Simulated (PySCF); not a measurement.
C3H3BFNO (SMILES FB1N=CC=CO1): properties at several levels of theory

**Molecular properties.** Dipole moment: 3.94 D (PBE/def2-TZVP, PySCF) [1]. Dipole moment: 4.04 D (r2SCAN/def2-TZVP, PySCF) [1]. Highest occupied level: -5.98 eV (PBE/def2-TZVP, PySCF) [1]. Highest occupied level: -6.29 eV (r2SCAN/def2-TZVP, PySCF) [1]. Mean static polarisability: 55.7 bohr³ (PBE/def2-TZVP, PySCF) [1]. Mean static polarisability: 54.4 bohr³ (r2SCAN/def2-TZVP, PySCF) [1]. Orbital gap: 3.11 eV (PBE/def2-TZVP, PySCF) [1]. Orbital gap: 3.55 eV (r2SCAN/def2-TZVP, PySCF) [1].

[1] gas phase, geometry B3LYP-D3(BJ)/def2-SVP.

Each value carries the errors of the level beside it; levels differ from row to row.
